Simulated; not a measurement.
CdTe:
```
CELL_PARAMETERS angstrom
      4.58321     0.00000     0.00000
     -2.29161     3.96918     0.00000
      0.00000     0.00000     7.51494
ATOMIC_POSITIONS crystal
  Cd 0.33333 0.66667 0.00028
  Cd 0.66667 0.33333 0.50028
  Te 0.33333 0.66667 0.37472
  Te 0.66667 0.33333 0.87472
```

Relaxed with PBEsol. Special points in fractions of this cell's reciprocal vectors: Γ (0.000, 0.000, 0.000); M (0.500, 0.000, 0.000); K (0.333, 0.333, 0.000); A (0.000, 0.000, 0.500); L (0.500, 0.000, 0.500); H (0.333, 0.333, 0.500).

Task: List the band energies nearest the valence-band maximum at these points for plane-wave PAW PBEsol.

Result: In eV from the valence-band maximum; about four levels below and three above (degenerate sets whole), none deeper than 8.9 eV; points with the same levels are listed once.

| k | below | above |
|---|---|---|
| Γ | -0.80 -0.80 -0.07 0.00 0.00 | 0.69 1.56 4.50 4.50 |
| M | -2.73 -1.87 -1.44 -0.79 | 2.38 2.61 4.02 |
| K | -3.05 -1.97 -1.97 -1.78 | 3.25 4.13 4.13 |
| A | -0.43 -0.43 -0.43 -0.43 | 1.95 1.95 4.95 4.95 4.95 4.95 |
| L | -1.44 -1.44 -1.39 -1.39 | 2.19 2.19 3.75 3.75 |
| H | -2.50 -2.50 -1.17 -1.17 | 2.84 2.84 4.95 4.95 |

Space group P6_3mc (wurtzite). The first step of the workflow began from a Materials Project structure, measured or hypothetical; the Crystallography Open Database copy checked does not list it. It is not the phase usual at ambient conditions (space group No. 216). Symmetry was held in the PBEsol relaxation; whether a distortion lowers the energy is not shown. Spin–orbit coupling is left out wherever it is not named.

Potentials: the later of the program's two PAW sets.
